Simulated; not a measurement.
CaZnC2O6:
```
CELL_PARAMETERS angstrom
      2.40595     1.38908     5.33865
     -2.40595     1.38908     5.33865
      0.00000    -2.77815     5.33865
ATOMIC_POSITIONS crystal
  Ca 0.00000 0.00000 0.00000
  Zn 0.50000 0.50000 0.50000
  C  0.75767 0.75767 0.75767
  C  0.24233 0.24233 0.24233
  O  0.72847 0.03626 0.50407
  O  0.27153 0.96374 0.49593
  O  0.03626 0.50407 0.72847
  O  0.96374 0.49593 0.27153
  O  0.50407 0.72847 0.03626
  O  0.49593 0.27153 0.96374
```

Relaxed with r²SCAN. Special points in fractions of this cell's reciprocal vectors: Γ (0.000, 0.000, 0.000); T (0.500, 0.500, 0.500); H2 (0.788, 0.212, 0.500); H0 (0.500, -0.212, 0.212); L (0.500, 0.000, 0.000); S0 (0.356, -0.356, 0.000); S2 (0.644, 0.000, 0.356); F (0.500, 0.000, 0.500).

**Question.** List the band energies nearest the valence-band maximum at these points for DFT-r²SCAN with PAW potentials.

**Answer.** In eV from the valence-band maximum; about four levels below and three above (degenerate sets whole), none deeper than 8.9 eV; points with the same levels are listed once.

| k | below | above |
|---|---|---|
| Γ | -1.07 -1.07 -1.05 -1.05 -0.88 | 5.18 5.86 6.14 |
| T | -1.21 -1.19 -0.92 -0.92 | 4.80 5.57 7.58 7.58 |
| H2 | -1.31 -1.25 -0.29 -0.10 | 6.11 6.26 7.51 |
| L | -1.53 -0.78 -0.62 0.00 | 5.87 6.33 7.45 |
| S0 | -1.45 -1.21 -0.20 -0.15 | 6.16 6.27 7.50 |
| F | -1.62 -0.76 -0.44 -0.17 | 5.86 6.44 7.50 |

Space group R-3. The workflow started from a Materials Project entry (that database holds measured and hypothetical structures alike); the Crystallography Open Database copy checked does not list it. Its standing as an ambient phase is unchecked. The cell was relaxed with r²SCAN under the symmetry of its start; its stability against distortions is not shown here.

Potentials: the later of the program's two PAW sets.
